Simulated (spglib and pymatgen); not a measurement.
An unreduced description of a crystal follows.

```
AlV2C
1.0
   -2.02323     1.79585     1.00979
    5.82262    -0.04153    11.74017
    2.40769     1.06034    -1.19036
Al C V
2 2 4
Direct
  0.87653   0.14897   0.18281
  0.20986   0.64897   0.84947
  0.54320   0.89897   0.51614
  0.54320   0.39897   0.51614
  0.20986   0.31259   0.84947
  0.87653   0.81259   0.18281
  0.20986   0.98535   0.84947
  0.87653   0.48535   0.18281
```

Reduce this cell to its standard setting and name the space group.

Hexagonal, point group 6/mmm, Pearson symbol hP8; the primitive cell holds 8 atoms. Sites, in one of the equivalent choices of origin:

Space group P6₃/mmc (No. 194); a = b = 2.8876 Å, c = 13.1048 Å, α = β = 90.00°, γ = 120.00°

```
atom  site  symmetry       x       y       z
----  ----  --------  ------  ------  ------
Al      2c      -6m2  0.3333  0.6667  0.2500
V       4f       3m.  0.6667  0.3333  0.0864
C       2a      -3m.  0.0000  0.0000  0.0000
```

The structure is the DFT-relaxed one (GGA, GGA+U or r2SCAN) of Materials Project entry mp-1025497. By spglib and pymatgen, symprec 0.01 Å.
